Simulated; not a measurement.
## Does relaxation matter for the field gradients of CaO with Sb replacing O?

Start: a supercell of CaO (rock salt type, Fm-3m) built from a structure deposited in the COD, with all atoms left at the host's positions.

Space group Fm-3m (No. 225); a = 14.4390 Å.

```
site  Wyckoff  site symmetry       x       y       z
 Ca1      32f            .3m  0.3333  0.8333  0.8333
 Ca2      24e           4m.m  0.5000  0.0000  0.8333
 Ca6      48h           m.m2  0.8333  0.1667  0.0000
Ca27       4a           m-3m  0.0000  0.5000  0.5000
  Sb       4b           m-3m  0.5000  0.0000  0.0000
 O29      48i           m.m2  0.6667  0.1667  0.0000
 O32      32f            .3m  0.8333  0.1667  0.1667
 O42      24e           4m.m  0.0000  0.5000  0.3333
```

One atom of each set is listed; the run and its k-mesh use a cell of 54 atoms with edges of 10.21, 10.21, 10.21 Å.

Level of theory: DFT, PBE, plane waves and PAW, scalar-relativistic, 420 eV cutoff, Γ-centred 2×2×2 k-points, Fermi–Dirac smearing 0.01 eV, cell charge -1.

The largest force at the start is 5.8 eV/Å. Relaxing the ions at fixed cell moves them by 0.257 Å at most (atom 5, Ca) and 0.102 Å rms.

| site | moved (Å) | first shell before | first shell after | V_zz before (10²¹ V/m²) | η before |
| --- | --- | --- | --- | --- | --- |
| Ca1 | 0.022 | 6 O at 2.41 Å | 6 O at 2.40–2.42 Å | -0.069 | 0.00 |
| Ca2 | 0.257 | 5 O at 2.41 Å, 1 Sb at 2.41 Å | 1 O at 2.22 Å, 1 Sb at 2.66 Å; also 4 O at 2.49 Å | -3.54 | 0.00 |
| Ca6 | 0.010 | 6 O at 2.41 Å | 6 O at 2.33–2.41 Å | 0.23 | 0.24 |
| Sb | 0.000 | 6 Ca at 2.41 Å | 6 Ca at 2.66 Å | 0.00 | – |
| O29 | 0.104 | 6 Ca at 2.41 Å | 6 Ca at 2.33–2.49 Å | -0.36 | 0.96 |
| O32 | 0.007 | 6 Ca at 2.41 Å | 6 Ca at 2.40–2.42 Å | 0.090 | 0.00 |
| O42 | 0.075 | 6 Ca at 2.41 Å | 6 Ca at 2.22–2.41 Å | -0.29 | 0.00 |

(1) What are V_zz and η after the relaxation?

Results:

(1) 

| site | V_zz after | η after | change of V_zz |
| --- | --- | --- | --- |
| Ca1 | 0.46 | 0.00 | +0.53 |
| Ca2 | -5.87 | 0.00 | -2.33 |
| Ca6 | -1.30 | 0.28 | – |
| Sb | 0.00 | – | 0.00 |
| O29 | -1.46 | 0.40 | -1.10 |
| O32 | 0.089 | 0.00 | 0.00 |
| O42 | -1.63 | 0.00 | -1.34 |

The largest change of V_zz along a kept axis is on Ca2, from -3.54 to -5.87. Small gradients that grow severalfold: O29 (-0.36 to -1.46), O42 (-0.29 to -1.63), Ca6 (0.23 to -1.30). In per cent, |V_zz| changes by +66 on Ca (all sites that start above 0.5). On O29 V_xx and V_yy change places (or their axes turn by over 50°), so the two values of η hide a larger change. V_zz changes sign on Ca1 (same axis). On Ca6 the largest principal value lies along another axis in the second run, so the two V_zz can't be compared directly. Other sites without a gradient aren't listed.

The defect repeats with the cell of 54 atoms, so it feels its images: sites between two images don't show the values beside a lone defect, and zeros or small values of η there can come from the images' arrangement. A uniform background compensates the cell's charge. Without spin–orbit coupling (the program notes it for Sb) the gradients can shift by some per cent, and by up to a factor of two, as the program warns.
Before: The cell keeps the host's lattice, where the PBE pressure is 7 GPa (in a charged cell this depends on the convention for the mean potential). The neighbours have not yet relaxed around the defect (largest force 5.8 eV/Å), so the values at and beside it are those of a strained start, not of the defect in a real crystal.
After: The relaxation keeps the site symmetry m-3m of the start, so the impurity can't leave its site; a start off the site could end lower. The cell keeps the host's lattice, where the PBE pressure is 5 GPa (in a charged cell this depends on the convention for the mean potential).

Run times: of two timed runs behind this (inputs of 54 atoms), the shorter took 68 s of wall time and the longer 3.1 min, on one thread of Arm Neoverse V2. Launch command: `dft run input.yaml --threads 1 --pin off --max-ram 3072MiB --backend cpu --events-out ev --progress --plain --runs-dir out`. The machines were shared, so the times are rough. The program was a development build.
